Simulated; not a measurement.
AlPd (CsCl type), relaxed and computed with several functionals (plane waves, PAW).

```
functional  a (Å)  ΔH_f (eV/atom)  B₀ by P(V) fit (GPa)
----------  -----  --------------  --------------------
r²SCAN      3.051           -0.90                   170
PBEsol      3.042           -0.89                   170
PBE         3.076           -0.86                   154
```

Built on a structure type that need not be the filed one of that space group: AlPd, CsCl type. Standing as an ambient phase not checked: AlPd, CsCl type. All cells were relaxed under the symmetry of their starts (and spin orders); stability against distortions was not tested throughout. Rows with no word on spin ran without spin polarisation. Scalar-relativistic: spin–orbit coupling is off unless named, which matters more the heavier the elements.

Potentials: the later of the program's two PAW sets.

The program is a plane-wave DFT code.

Formation energies count from the lowest solids of the elements computed at the same level, not from gases.
